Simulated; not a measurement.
hypothetical GaSb (rock salt)

```yaml
crystal:
  lattice:
    - [0.00000, 2.85486, 2.85486]
    - [2.85486, 0.00000, 2.85486]
    - [2.85486, 2.85486, 0.00000]
  atoms:
    - { symbol: Ga, position: [0.00000, 0.00000, 0.00000] }
    - { symbol: Sb, position: [0.50000, 0.50000, 0.50000] }
```

The slice is a {100} plane (indices of the conventional cell) through the point (0.500, 0.500, 0.500) (fractional), spanned by u = [100] and v = [0 1 -1] in vectors of this cell: u (4.04 Å) and v (4.04 Å, at 90° to u). It covers one period; positions are fractions (u, v).

All values below come from PBE-D3(BJ) (plane waves to 420 eV, PAW, scalar-relativistic). k mesh 14×14×14. Near the nuclei the fields are pseudised (PAW); where an atom keeps semicore shells as valence, they peak there. In this space group GaSb isn't among the measured cells at hand, so it is a hypothetical phase, unless it forms under other conditions; the measured ambient cells at hand have space group No. 216. GaSb was relaxed with its symmetry unable to fall. Spin-orbit coupling is left out, though Sb is heavy. The relaxation of GaSb began in Pnma and ended in this group.

Q: What is the valence density on the shortest Ga–Sb line in this plane (2.85 Å), at its minimum between the atoms?

A: 0.27 e/Å³.

Q: The ELF has a maximum in the middle third of the Ga–Sb line. Where, and how high?

A: 0.58, 1.5 Å from Ga.

Q: Sketch the electrostatic potential energy of an electron, from the cell's mean on this plane as a map.

A: 
```
|xxxxx .*%@@@%*. xxxx|
|xxxxx -*%@@@%*- xxxx|
|xxxx  =*#####*=  xxx|
|xxx  -+*+++++*+-  xx|
|    -==-.   .-==-   |
|..-=+=: xxxxx :=+=-.|
|*****- xxxxxxx -****|
|%%%#+.xxxxxxxxx.+#%%|
|@@@#+ xxxxxxxxx +#@@|
|@@@#+ xxxxxxxxx +#@@|
|@@@#+ xxxxxxxxx +#@@|
|%%%#+.xxxxxxxxx.+#%%|
|*****- xxxxxxx -****|
|..-=+=: xxxxx :=+=-.|
|    -==-.   .-==-   |
|xxx  -+*+++++*+-  xx|
|xxxx  =*#####*=  xxx|
|xxxxx -*%@@@%*- xxxx|
|xxxxx .*%@@@%*. xxxx|
|xxxxx .*%@@@%*. xxxx|
```
Scale: ten equal steps from -2.00 (start of ' ') to 6.73 (end of '@'), in the order ' .:-=+*#%@'. Values: electrostatic potential energy of an electron, from the cell's mean, in eV. The map has 20 points along u (one character each, u = 0 at the left) and 20 along v (v = 0 in the bottom row). Points within 1 Å of a nucleus are blanked (x), as the pseudised field means little there. Values under -2 eV are set to -2. The zero, the cell's mean, hangs on the PAW cores.
